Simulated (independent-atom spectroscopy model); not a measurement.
Electron backscattering and penetration of K₂VCuS₄

Material: K₂VCuS₄, density 2.603 g/cm³ (from a DFT-relaxed cell). Monte Carlo simulation with 6000 electron tracks, free-atom Dirac elastic cross sections and the Joy-Luo stopping power; no straggling, secondaries or channelling.

Input settings:

```yaml
task: "sem"
elements: ["K", "V", "Cu", "S"]
counts: [2, 1, 1, 4]
density: 2.603   # g/cm^3
beam_energy: [2, 20, 25]   # keV
tilt: 0   # deg
```

Beam tilt 0° from the normal.

```csv
beam (keV),backscatter coefficient,mean exit energy / beam energy,depth holding 99 % of tracks (nm),median deposition depth (nm),radius holding 90 % of exits (nm)
2,0.25,0.67,83,27,42
20,0.22,0.64,3400,1200,2100
25,0.22,0.65,4900,1700,2900
```

Run: 1.5 s of CPU time on 1 thread of Intel(R) Xeon(R) Processor @ 2.60GHz (shared host), peak memory 0.87 GiB.
